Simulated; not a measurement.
# PrMg₂: a first pass over candidate cells

Method: DFT PBE, scalar-relativistic, plane waves, PAW, and for the lanthanide a 4f-in-core norm-conserving potential. The screen uses 660 eV, coarse Γ-centred meshes (up to 0.6 Å⁻¹ on the start cell), Gaussian smearing of 0.2 eV, tolerances of 0.08 eV/Å and 0.8 GPa and 16 steps at most, with the symmetry of each start kept. No spin polarisation. Energies are free energies per atom, good to about 0.1 eV/atom between metallic cells, end volumes are rough, and groups of ends are read at 0.1 Å.

The candidates are structure types from databases with the species swapped and random cells on Wyckoff sites, with guessed sizes.

```
 #              made from             sites  V start (Å³/atom)
 1     ScIr2 cell (Fd-3m)     Pr 8b; Mg 16c               22.5
 2  random sites (P4/mmm)      Pr 1b; Mg 2h               22.1
 3     CuI2 cell (P4/mmm)      Pr 1a; Mg 2f               25.2
 4     DyMg2 cell (Fd-3m)     Pr 8a; Mg 16d               27.3
 5   random sites (P-6m2)      Pr 1b; Mg 2h               21.6
 6    random sites (R-3m)      Pr 3b; Mg 6c               21.2
 7  random sites (P4/mmm)      Pr 1d; Mg 2g               23.4
 8    random sites (R-3m)      Pr 3a; Mg 6c               24.7
 9    random sites (Pnnm)      Pr 2b; Mg 4g               22.4
10  Tb2Tl cell (P6_3/mmc)  Pr 2c; Mg 2a, 2d               21.0
11  random sites (P6/mmm)  Pr 2c; Mg 3g, 1b               24.2
12     Te2Mo cell (P-3m1)  Pr 2d; Mg 2d, 2d               28.3
13      WSe2 cell (P-6m2)      Pr 1a; Mg 2h               28.3
14     Te2Ir cell (P-3m1)      Pr 1a; Mg 2d               18.4
15     TiH2 cell (I4/mmm)      Pr 2a; Mg 4d               17.2
16  random sites (P6/mmm)      Pr 1a; Mg 2e               20.8
17  random sites (I4/mmm)      Pr 2b; Mg 4c               23.7
18    random sites (Cmmm)      Pr 2d; Mg 4e               23.8
19    random sites (Cmmm)  Pr 2c; Mg 2d, 2a               26.0
20    CeHg2 cell (P6/mmm)      Pr 1a; Mg 2d               18.8
21      NbH2 cell (Fm-3m)      Pr 4a; Mg 8c               17.2
22    random sites (P4mm)      Pr 1a; Mg 2c               21.7
23    Ga2Cu cell (P4/mmm)      Pr 1a; Mg 2h               19.9
24  random sites (I4/mmm)      Pr 2b; Mg 4e               25.8
```

Task: Rank the ends, and say which starts fall together.

Result: The lowest end has space group Fd-3m (No. 227) and 27.3 Å³/atom; candidates 1 and 4 both fall into it. The lowest start before relaxing, candidate 4, is one of them. 3 other ends lie within 0.1 eV/atom of it, so the top isn't resolved yet.

| # | E start (eV/atom) | E end (eV/atom) | end group | V end (Å³/atom) | finished | same end as |
| --- | --- | --- | --- | --- | --- | --- |
| 4 | 0.00 | 0.00 | Fd-3m | 27.3 | yes | - |
| 1 | 0.15 | 0.00 | Fd-3m | 27.2 | yes | 4 |
| 20 | 0.69 | 0.01 | P6/mmm | 27.9 | yes | - |
| 10 | 0.33 | 0.05 | P6_3/mmc | 27.4 | yes | - |
| 24 | 1.78 | 0.06 | I4/mmm | 27.9 | yes | - |
| 8 | 3.18 | 0.16 | R-3m | 27.8 | stopped early | - |
| 6 | 0.88 | 0.19 | R-3m | 28.5 | yes | - |
| 14 | 2.85 | 0.23 | P-3m1 | 27.8 | stopped early | - |
| 5 | 2.31 | 0.24 | P-6m2 | 29.1 | stopped early | - |
| 9 | 1.82 | 0.24 | Immm | 28.1 | stopped early | - |
| 23 | 1.11 | 0.26 | P4/mmm | 30.3 | yes | - |
| 2 | 1.09 | 0.26 | P4/mmm | 30.1 | yes | 23 |
| 7 | 1.06 | 0.27 | P4/mmm | 30.5 | yes | 23 |
| 12 | 3.75 | 0.30 | P-3m1 | 39.2 | yes | - |
| 22 | 2.14 | 0.36 | P4/mmm | 31.1 | yes | - |
| 18 | 0.85 | 0.37 | P4/mmm | 31.3 | yes | 22 |
| 16 | 3.10 | 0.40 | P6/mmm | 29.1 | yes | - |
| 11 | 0.74 | 0.41 | P6/mmm | 31.9 | yes | - |
| 13 | 8.23 | 0.46 | P-6m2 | 43.5 | yes | - |
| 15 | 2.29 | 0.54 | I4/mmm | 33.7 | yes | - |
| 21 | 2.30 | 0.57 | Fm-3m | 33.8 | yes | - |
| 19 | 1.09 | 0.62 | P4/mmm | 35.2 | yes | - |
| 17 | 1.14 | 0.65 | I4/mmm | 34.4 | yes | - |
| 3 | 4.06 | 0.79 | P4/mmm | 41.3 | yes | - |

Energies count from the lowest end; groups are read at 0.1 Å. Cells stopped early, at the step cap or the time limit, are upper bounds. Ends are matched loosely, so a merged end can be a slightly distorted copy, and ends listed apart can be strained forms of one structure.

The runs shown took about 17 CPU minutes on Arm Neoverse V2, a shared host. Some structure types and database cells were kept out of the candidates from the start, so a known form may be missing.

The lanthanide is trivalent by construction, without f bands, f moments or other valences.
